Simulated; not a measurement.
Question: Free-standing sheets of SnSe (puckered layer) and InSe (C2/m layer, not the usual hexagonal one) are relaxed with DFT-LDA with PAW potentials. The SnSe sheet loses nearly all of its in-plane distortion: its cell ends almost square, with Sn and Se nearly atop each other. Aligned at the vacuum level, what band offsets and what type of junction result?

Answer: SnSe: VBM -4.26, CBM -3.69 eV; InSe: VBM -5.60, CBM -3.95 eV. Valence offset 1.34 eV (SnSe higher), conduction offset 0.26 eV (InSe lower): type II (staggered).

Natural alignment of Kohn–Sham levels: no interface dipole, strain or quasiparticle shift.

All cells were relaxed under the symmetry of their starts (and spin orders); stability against distortions was not tested throughout. Scalar-relativistic: spin–orbit coupling is off unless named, which matters more the heavier the elements.

Potentials: the later of the program's two PAW sets.

Edges and masses are those of Kohn–Sham bands, whose gap is no quasiparticle gap.
